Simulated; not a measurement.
How far is this SnCl₂ from the hull?

Method: DFT PBE, scalar-relativistic, plane waves, PAW. All cells share a 420 eV cutoff and Γ-centred k meshes spaced at most about 0.3 Å⁻¹ (2π included). No spin polarisation.

Formation energies are uncorrected and refer to the elements' standard structures at the same level (Cl₂ as a molecule). The references include grey tin.

All energies are static (0 K, no zero-point motion). Weakly bound directions are ill-defined at this level, which has no dispersion term (Pnma), and this can change margins and order among such cells.

The competitors are the elements and 2 reference phases of this chemical system (from databases or known types: SnCl2, SnCl4), relaxed at the same level; other known phases may be missing.

The candidate was reached from: VSe2 type, changed on relaxing. Only a and b repeat, and vacuum parts the sheet from its images along c.

```yaml
crystal:
  periodic: [true, true, false]
  lattice:
    - [4.29684, 0.00000, 0.00000]
    - [-2.14842, 3.72117, 0.00000]
    - [0.00000, 0.00000, 28.96084]
  atoms:
    - { symbol: Sn, position: [0.00000, 0.00000, 0.29415] }
    - { symbol: Cl, position: [0.66667, 0.33333, 0.34549] }
    - { symbol: Cl, position: [0.33333, 0.66667, 0.24282] }
```

**Question.** Is it stable, and against what?

**Answer.** Not the lowest form: another structure of the same formula lies lower. Its formation energy is -1.016 eV/atom. The lowest competing phase at this composition is this:

```
phase    space group             source  share of atoms  ΔE_f (eV/atom)
SnCl2  Pnma (No. 62)  Materials Project          1.0000          -1.047
```

The candidate lies 31 meV/atom above this phase (30 meV/atom from unrounded values). Checks: imaginary modes on a 3×3×1 q mesh (to 70i cm⁻¹). So it is a saddle point, neither stable nor metastable. Shaken at random and relaxed again it fell by 20 meV/atom, so it probably isn't a firm minimum.
